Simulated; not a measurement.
Hf:
```cif
data_Hf2
_chemical_formula_sum 'Hf2'
_space_group_name_H-M_alt 'Im-3m'
_space_group_IT_number 229
_space_group_name_Hall '-I 4 2 3'
_cell_length_a 3.44134
_cell_length_b 3.44134
_cell_length_c 3.44134
_cell_angle_alpha 90.000
_cell_angle_beta 90.000
_cell_angle_gamma 90.000
loop_
_atom_site_label
_atom_site_type_symbol
_atom_site_symmetry_multiplicity
_atom_site_Wyckoff_symbol
_atom_site_fract_x
_atom_site_fract_y
_atom_site_fract_z
_atom_site_occupancy
Hf1 Hf 2 a 0.00000 0.00000 0.00000 1
```
(The calculation used a cell of 1 atom; values per cell refer to that cell.)

Relaxed with DFT-LDA with PAW potentials. Indices refer to the conventional cell of Im-3m, a = b = c = 3.4413 Å, α = β = γ = 90.00°.

Task: Simulate the powder diffraction pattern (Cu Kα, λ = 1.54184 Å; lines above 1 %) up to 2θ = 90°.

Result: Simulated powder pattern, Cu Kα, λ = 1.54184 Å (kinematic, ideal powder, no thermal factors, no anomalous dispersion; the 30 strongest lines at most, above 1 %, up to 2θ = 90°):

```
2θ (°)  d (Å)  I/Imax (%)    hkl
------  -----  ----------  -----
36.94   2.433         100  (110)
53.24   1.721          18  (200)
66.56   1.405          37  (211)
78.63   1.217          12  (220)
```

This is a known high-temperature phase of the composition, computed here at zero pressure and temperature. The cell was relaxed with LDA under the symmetry of its start. At this level the phase is mechanically unstable. No spin polarisation was allowed. Scalar-relativistic: spin–orbit coupling is off unless named, which matters more the heavier the elements.

Potentials: the earlier of the program's two PAW sets. The files were generated under PBE; for other functionals the program regenerates the frozen cores, and for LDA and PBEsol the local potential too.
